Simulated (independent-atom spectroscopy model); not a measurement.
**SrI₂O₆: neutron scattering length density**

Material: SrI₂O₆, density 4.809 g/cm³ (from a DFT-relaxed cell). Computed from tabulated neutron scattering lengths and cross sections; absorption goes as the wavelength, and magnetic scattering is left out.

Input settings:

```yaml
task: "neutron"
elements: ["Sr", "I", "O"]
counts: [1, 2, 6]
density: 4.809   # g/cm^3
wavelength: 1.54   # A
hydrogen: "none present"
```

Wavelength 1.54 Å.

```
Scattering length density                                : 3.47 × 10⁻⁶ Å⁻²
Critical q                                               : 0.0132 Å⁻¹
Absorption coefficient                                   : 0.0770 cm⁻¹
Incoherent coefficient                                   : 0.00450 cm⁻¹
N × coherent cross section (no crystal structure)        : 0.255 cm⁻¹
1/e length, absorption and incoherent                    : 123 mm
X-ray scattering length density at Cu Kα (rₑNΣf₁, Henke) : 35.7 × 10⁻⁶ Å⁻²
```
